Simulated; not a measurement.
Consider the following.

ZnSe:
```yaml
crystal:
  lattice:
    - [0.00000, 2.60653, 2.60653]
    - [2.60653, 0.00000, 2.60653]
    - [2.60653, 2.60653, 0.00000]
  atoms:
    - { symbol: Zn, position: [0.00000, 0.00000, 0.00000] }
    - { symbol: Se, position: [0.50000, 0.50000, 0.50000] }
```

This is the LDA-relaxed structure.

Question: All from DFT-LDA with PAW potentials, unless another level is named. Predict the electronic character.

Answer: metallic (no gap).

Question: Give the density of states at the Fermi level.

Answer: 0.36 states/eV per atom (mean over ±0.08 eV).

Question: Next, the formation energy from the elements (no fitted shifts)?

Answer: -0.41 eV/atom.

Space group Fm-3m (rock salt). This is a known high-pressure phase of the composition, computed here at zero pressure and temperature. Symmetry was held in the LDA relaxation; whether a distortion lowers the energy is not shown. The references are the lowest solids computed at this level, not always the standard phases. Scalar-relativistic: spin–orbit coupling is off unless named, which matters more the heavier the elements.

Potentials: the earlier of the program's two PAW sets. The files were generated under PBE; for other functionals the program regenerates the frozen cores, and for LDA and PBEsol the local potential too.
